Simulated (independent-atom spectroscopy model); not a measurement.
## CeIn₅Ir: neutron scattering length density

Material: CeIn₅Ir, density 9.049 g/cm³ (from a DFT-relaxed cell). Calculated from tabulated bound coherent scattering lengths (real part) and cross sections, with absorption scaled as 1/v; nuclear scattering only. The compound holds a resonant absorber, so the scattering length and the 1/v rule are uncertain.

Wavelength 1.54 Å.

| Item | Value |
| --- | --- |
| Scattering length density | 2.15 × 10⁻⁶ Å⁻² |
| Absorption coefficient | 7.18 cm⁻¹ |
| Incoherent coefficient | 0.0162 cm⁻¹ |
| N × coherent cross section (no crystal structure) | 0.165 cm⁻¹ |
| 1/e length, absorption and incoherent | 1.39 mm |
| X-ray scattering length density at Cu Kα (rₑNΣf₁, Henke) | 63.4 × 10⁻⁶ Å⁻² |
